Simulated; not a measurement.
The end point of a relaxation of TaN. Level of theory: PBEsol (plane waves to 420 eV, PAW, scalar-relativistic).

```cif
data_N3Ta3
_chemical_formula_sum 'N3 Ta3'
_space_group_name_H-M_alt 'P 1'
_space_group_IT_number 1
_cell_length_a 5.20070
_cell_length_b 5.20070
_cell_length_c 2.90574
_cell_angle_alpha 90.000
_cell_angle_beta 90.000
_cell_angle_gamma 120.000
loop_
_space_group_symop_operation_xyz
  'x, y, z'
loop_
_atom_site_label
_atom_site_type_symbol
_atom_site_fract_x
_atom_site_fract_y
_atom_site_fract_z
_atom_site_occupancy
N1 N 0.50000 0.00000 0.00000 1
N2 N 0.50000 0.50000 0.00000 1
N3 N 0.00000 0.50000 0.00000 1
Ta1 Ta 0.00000 0.00000 0.00000 1
Ta2 Ta 0.33333 0.66667 0.50000 1
Ta3 Ta 0.66667 0.33333 0.50000 1
```

**Question.** Determine the symmetry and give the standard cell with its independent sites.

**Answer.** Space group P6/mmm (No. 191); a = b = 5.201 Å, c = 2.906 Å, α = β = 90.00°, γ = 120.00°

```json
[
 {"atom": "N", "site": "3f", "symmetry": "mmm", "x": "0.0000", "y": "0.5000", "z": "0.0000"},
 {"atom": "Ta", "site": "1a", "symmetry": "6/mmm", "x": "0.0000", "y": "0.0000", "z": "0.0000"},
 {"atom": "Ta", "site": "2d", "symmetry": "-6m2", "x": "0.3333", "y": "0.6667", "z": "0.5000"}
]
```

**Question.** Give the shortest distances between elements (the closest pairs, up to four, under 3.6 Å).

**Answer.** N–Ta 2.09 Å; N–N 2.60 Å; Ta–Ta 2.91 Å.

```yaml
volume_per_atom: 11.34 Å³
band_gap: no gap (metallic)
Density of states at the Fermi level: about 0.16 states/eV/atom (0.05 eV Fermi–Dirac broadening, 10×10×16 k-mesh)
```

No spin polarisation in the result.

The run could not lower the symmetry of its start; a shaken copy of this end point relaxes with PBEsol to P-62m (No. 189), 0.45 eV/atom lower.

The first start was generated by placing the elements on the sites of a structure type. A measured structure of TaN has the same space group, P6/mmm (No. 191); the sites were not compared with it. Another known form has space group No. 225.
